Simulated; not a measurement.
GaN:
```
CELL_PARAMETERS angstrom
      0.00000     2.09048     2.09048
      2.09048     0.00000     2.09048
      2.09048     2.09048     0.00000
ATOMIC_POSITIONS crystal
  Ga 0.00000 0.00000 0.00000
  N  0.50000 0.50000 0.50000
```

Tensor components refer to the Cartesian frame of this cell.

Give the high-frequency dielectric tensor and the Born effective charge tensors of the independent atoms from DFPT, DFT-LDA with PAW potentials.


ε∞:
```
7.94  0.00  0.00
0.00  7.94  0.00
0.00  0.00  7.94
```
Z* of atom 1 (Ga), rows: field, columns: displacement, in e:
```
3.55  0.00  0.00
0.00  3.55  0.00
0.00  0.00  3.55
```
Z* of atom 2 (N), rows: field, columns: displacement, in e:
```
-3.55   0.00   0.00
 0.00  -3.55   0.00
 0.00   0.00  -3.55
```

Born charges measure polarisation by displacement and can far exceed static charges.

Space group Fm-3m (rock salt). This is a known high-pressure phase of the composition, computed here at zero pressure and temperature. The LDA relaxation kept the symmetry of its start; phonons on a q-mesh show no instability. Spin–orbit coupling is left out wherever it is not named.

Potentials: the later of the program's two PAW sets.
